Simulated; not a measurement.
TiAl3-type AcAl3

Computed with an electronic-structure code (plane waves, PAW, 600 eV cutoff): PBEsol, scalar-relativistic, no spin polarisation, 10×10×10 k-mesh, Gaussian smearing of 0.05 eV; PAW files: the program's generated set soft_2.

Space group I4/mmm (No. 139). a = 4.664 Å, b = 4.664 Å, c = 8.717 Å, α = 90.00°, β = 90.00°, γ = 90.00°
```
atom  site  symmetry       x       y       z
  Ac    2a     4/mmm  0.0000  0.0000  0.0000
  Al    2b     4/mmm  0.5000  0.5000  0.0000
  Al    4d      -4m2  0.0000  0.5000  0.2500
```

The start was a prototype's sites filled with these elements, not a measured cell.

The cell above was scaled in volume, and shape and atoms were relaxed at each volume within its symmetry. Energies are counted from the cell above.

| V (Å³/atom) | ΔE (meV/atom) | P (GPa) |
| --- | --- | --- |
| 22.76 | 5.9 | 2.0 |
| 23.23 | ? | ? |
| 23.70 | 0.0 | -0.1 |
| 24.18 | 1.8 | -1.1 |
| 24.65 | 6.5 | -2.0 |

(1) Fill in the withheld row.

(2) Can a bulk modulus be trusted from these points?

Answers:

(1) ΔE (meV/atom): 1.4, P (GPa): 1.0.

(2) No. The energies are smooth (scatter 0.02 meV/atom), but the fit's B0′ of 0.6 is out of the usual range: the curve is too flat or too lopsided over this range, or mesh noise enters, and a third-order form can't fix it.

Scalar-relativistic only: spin–orbit splittings of the heavy atoms' levels are missing. The run is a metal.

Wall times with 4 atoms in the input, where recorded: PBEsol single point, 25 s; PBEsol fixed-volume relaxation (4 runs), 25 to 33 s each. They ran on 4 threads (processor not recorded). Each time covers all that its run computed. The program was a development build.
